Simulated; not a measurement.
ZrO2:
```yaml
crystal:
  lattice:
    - [5.26790, 0.00000, 0.00000]
    - [0.00000, 5.05752, 0.00000]
    - [0.00000, 0.00000, 5.08330]
  atoms:
    - { symbol: Zr, position: [0.96915, 0.73386, 0.74990] }
    - { symbol: Zr, position: [0.03085, 0.26614, 0.24990] }
    - { symbol: Zr, position: [0.46915, 0.26614, 0.74990] }
    - { symbol: Zr, position: [0.53085, 0.73386, 0.24990] }
    - { symbol: O, position: [0.63549, 0.93374, 0.89465] }
    - { symbol: O, position: [0.36451, 0.06626, 0.39465] }
    - { symbol: O, position: [0.13549, 0.06626, 0.89465] }
    - { symbol: O, position: [0.86451, 0.93374, 0.39465] }
    - { symbol: O, position: [0.77126, 0.46503, 0.99944] }
    - { symbol: O, position: [0.22874, 0.53497, 0.49944] }
    - { symbol: O, position: [0.27126, 0.53497, 0.99944] }
    - { symbol: O, position: [0.72874, 0.46503, 0.49944] }
```

This is the HSE06-relaxed structure. x, y and z are the axes in which the lattice vectors are written.

Question: All from the unnamed program at the HSE06 level (PAW), unless another level is named. Estimate the smallest direct gap on the standard path.

Answer: 5.71 eV.

Question: Predict the valence-band maximum.

Answer: at Γ.

Question: Next, the conduction-band minimum?

Answer: off the standard path, at k = (0.266, 0.427, 0.380) in fractions of the reciprocal vectors.

Space group Pca2_1. Symmetry was held in the HSE06 relaxation. The run is not spin-polarised. The hybrid was solved on a coarse mesh, the path and, where they were found, the r²SCAN edge points; its band edges are the extreme levels among these. Scalar-relativistic: spin–orbit coupling is off unless named, which matters more the heavier the elements.

Potentials: the later of the program's two PAW sets.
